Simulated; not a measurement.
Relaxed PbI₂ (CdI2 type):

```xyz
6
Lattice="9.1186 0.0000 0.0000 -2.2796 3.9485 0.0000 0.0000 0.0000 6.9727" Properties=species:S:1:pos:R:3 pbc="T T T"
Pb     0.0000     0.0000     0.0000
Pb     4.5593     0.0000     0.0000
I      0.0000     2.6323     1.8890
I      4.5593     2.6323     1.8890
I      2.2796     1.3162     5.0836
I      6.8389     1.3162     5.0836
```

Scan: atom 6 (I, nearest neighbour Pb at 3.240 Å; its periodic images, 4.6 Å or more away, move with it) is displaced along Cartesian z, direction (0.000, 0.000, 1.000) in Cartesian axes, by s. The other atoms stay.

Calculation: PBE-D3(BJ) (plane waves to 420 eV, PAW, scalar-relativistic). k mesh 7×7×4 (Γ-centred), Fermi-Dirac smearing 0.05 eV. Energies are smeared free energies. PbI2 was relaxed with its symmetry unable to fall. Spin-orbit coupling is left out, though I and Pb are heavy. The PAW data are the program's earlier set. The zero of ΔE is the undisplaced structure.

```
s (Å)   ΔE (meV/cell)
------  -------------
-0.970       withheld
-0.776            774
-0.582            462
-0.388            218
-0.194             58
0.000               0
0.194              63
0.388             260
0.582             596
0.776            1062
0.970            1638
```

Problem. Fit a polynomial form (powers 2, 3, 4) to the given rows and predict ΔE at s = -0.970.

Solution. Least squares on the 10 given rows: ΔE = (1641)·s² + (307.9)·s³ + (-207.5)·s⁴, in meV/cell with s in Å; root-mean-square residual 4.5 meV/cell. At -0.970 the fit gives 1079 meV/cell; the calculation gives 1145 meV/cell, so the extrapolation is off by -66 (-5.8 %). The quadratic term alone would give 1544 meV/cell.

(For displaced atoms, the force is minus the slope of the energy, and its curvature is a force constant, which sets phonon frequencies.)
